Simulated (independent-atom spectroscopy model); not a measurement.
# X-ray reflectivity of Si₃N₄ / Bi₂Se₃ / InSb / InP

Model calculation of the specular X-ray reflectivity by Parratt recursion with Névot-Croce roughness and Henke factors; no beam divergence or background; θ is the grazing angle of incidence, not 2θ. Photon energy 8047.8 eV; layers from the top.

| layer | density (g/cm³) | thickness (nm) | roughness of its top (nm) |
| --- | --- | --- | --- |
| Si₃N₄ | 3.15 | 8.7 | 0.71 |
| Bi₂Se₃ | 6.6 | 2.11 | 0.7 |
| InSb | 5.67 | 16.9 | 0.24 |
| InP | 4.81 | substrate | 0.21 |

(θ (°), log₁₀ R): (0.090, -0.01), (0.130, -0.01), (0.170, -0.01), (0.210, -0.02), (0.250, -0.05), (0.290, -0.13), (0.330, -0.72), (0.370, -2.81), (0.410, -3.25), (0.450, -2.21), (0.490, -1.91), (0.530, -2.01), (0.570, -2.18), (0.610, -2.21), (0.650, -2.33), (0.690, -2.68), (0.730, -3.21), (0.770, -3.56), (0.810, -4.10), (0.850, -4.85), (0.890, -3.66), (0.930, -3.45), (0.970, -3.53), (1.010, -3.58), (1.050, -3.49), (1.090, -3.52), (1.130, -3.79), (1.170, -4.30), (1.210, -4.63), (1.250, -4.79), (1.290, -5.74), (1.330, -5.15), (1.370, -4.62), (1.410, -4.64), (1.450, -4.91), (1.490, -4.84), (1.530, -4.66), (1.570, -4.77), (1.610, -5.29), (1.650, -6.20), (1.690, -5.64), (1.730, -5.73), (1.770, -7.19), (1.810, -5.98), (1.850, -5.58), (1.890, -5.78), (1.930, -6.93), (1.970, -6.38), (2.010, -5.95), (2.050, -6.21), (2.090, -7.74), (2.130, -6.33), (2.170, -6.01), (2.210, -6.21), (2.250, -7.21), (2.290, -7.07), (2.330, -6.47), (2.370, -6.46), (2.410, -6.62), (2.450, -6.65)

The reflectivity stays below one half from 0.33° on. Away from its ends the grid shows 10 minima deeper than 0.02 in log₁₀ R, and log₁₀ R is -6.7 at 2.45°. Above the critical angle this step would barely resolve the fastest fringes.
